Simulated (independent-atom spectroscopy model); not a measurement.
**X-ray reflectivity of Nb₂O₅ / Al₂O₃**

Simulated: specular X-ray reflectivity by Parratt recursion with Névot-Croce roughness and Henke factors; no beam divergence or background; θ is the grazing angle of incidence, not 2θ. Photon energy 6930.3 eV; layers from the top.

| layer | density (g/cm³) | thickness (nm) | roughness of its top (nm) |
| --- | --- | --- | --- |
| Nb₂O₅ | 4.33 | 22.5 | 0.23 |
| Al₂O₃ | 3.95 | substrate | 0.34 |

(θ (°), log₁₀ R): (0.100, -0.01), (0.150, -0.02), (0.200, -0.04), (0.250, -0.05), (0.300, -0.09), (0.350, -0.51), (0.400, -1.06), (0.450, -1.42), (0.500, -1.62), (0.550, -1.87), (0.600, -2.10), (0.650, -2.23), (0.700, -2.34), (0.750, -2.52), (0.800, -2.68), (0.850, -2.76), (0.900, -2.84), (0.950, -2.97), (1.000, -3.11), (1.050, -3.18), (1.100, -3.23), (1.150, -3.32), (1.200, -3.45), (1.250, -3.53), (1.300, -3.56), (1.350, -3.62), (1.400, -3.73), (1.450, -3.82), (1.500, -3.85), (1.550, -3.89), (1.600, -3.96), (1.650, -4.06), (1.700, -4.12), (1.750, -4.13), (1.800, -4.18), (1.850, -4.27), (1.900, -4.35), (1.950, -4.37), (2.000, -4.39), (2.050, -4.46), (2.100, -4.55), (2.150, -4.59), (2.200, -4.60), (2.250, -4.64), (2.300, -4.72), (2.350, -4.79), (2.400, -4.80), (2.450, -4.82), (2.500, -4.88), (2.550, -4.96)

The reflectivity stays below one half from 0.35° on. Away from its ends the grid shows no minima deeper than 0.02 in log₁₀ R, and log₁₀ R is -5.0 at 2.55°.
